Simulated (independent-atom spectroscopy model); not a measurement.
CsAu: ion backscattering

Material: CsAu, density 7.101 g/cm³ (from a cell in the Crystallography Open Database). Simulated ion backscattering from a thin film (Rutherford cross sections with L'Ecuyer screening, mean atomic weights, no energy loss or resonances); ideal resolution, and atoms about as light as the ion give no peak.

Conditions: 0.2 MeV ¹H ions, scattering angle 170°.

```tsv
energy (keV)	assignment	relative intensity	kinematic factor	cross section (b/sr)
194.1	Cs	50.2	0.9704	94.4
196.0	Au	100.0	0.9799	188
```
